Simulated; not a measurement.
MgTi$_{3}$C$_{2}$O$_{2}$:
```xyz
16
Lattice="3.0127 0.0000 0.0000 -1.5063 2.6091 0.0000 0.0000 0.0000 20.1300" Properties=species:S:1:pos:R:3 pbc="T T T"
O      0.0000     0.0000    16.3646
Ti     0.0000     1.7394    17.7787
C      1.5063     0.8697    18.8535
Ti     0.0000     0.0000     0.0000
C      0.0000     1.7394     1.2765
Ti     1.5063     0.8697     2.3513
O      0.0000     0.0000     3.7654
Mg     0.0000     1.7394     5.0325
O      0.0000     0.0000     6.2996
Ti     1.5063     0.8697     7.7137
C      0.0000     1.7394     8.7885
Ti     0.0000     0.0000    10.0650
C      1.5063     0.8697    11.3415
Ti     0.0000     1.7394    12.4163
O      0.0000     0.0000    13.8304
Mg     1.5063     0.8697    15.0975
```

Relaxed with PBE+D3(BJ). Special points in fractions of this cell's reciprocal vectors: Γ (0.000, 0.000, 0.000); M (0.500, 0.000, 0.000); K (0.333, 0.333, 0.000); A (0.000, 0.000, 0.500); L (0.500, 0.000, 0.500); H (0.333, 0.333, 0.500).

Task: List the band energies nearest the Fermi level at these points for DFT-PBE+D3(BJ) with PAW potentials.

Result: In eV from the Fermi level; about four levels below and three above (degenerate sets whole), none deeper than 8.9 eV; points with the same levels are listed once.

```
k                          below                               above
-  -----------------------------  ----------------------------------
Γ  -0.06 -0.06 -0.05 -0.05 -0.04  0.04 0.59 0.74 0.75 0.75 0.75 0.75
M        -2.34 -2.21 -2.20 -2.17                      0.57 0.71 1.48
K        -3.34 -3.34 -3.32 -3.32                 0.77 0.77 0.89 0.89
A        -0.06 -0.06 -0.06 -0.06                 0.00 0.00 0.66 0.66
L        -2.27 -2.27 -2.18 -2.18                 0.63 0.63 1.65 1.65
H        -3.34 -3.34 -3.32 -3.32                 0.77 0.77 0.88 0.88
```

Space group P6_3/mmc. The cell is a constructed one: a structure type filled with these elements; neither database checked (COD, Materials Project) lists it. Whether it is the stable phase at ambient conditions was not checked. The PBE+D3(BJ) relaxation kept the symmetry of its start; whether a distortion lowers the energy is not shown. The run is not spin-polarised. Without spin polarisation and U, an open-shell compound can come out a false metal.

Potentials: the later of the program's two PAW sets.
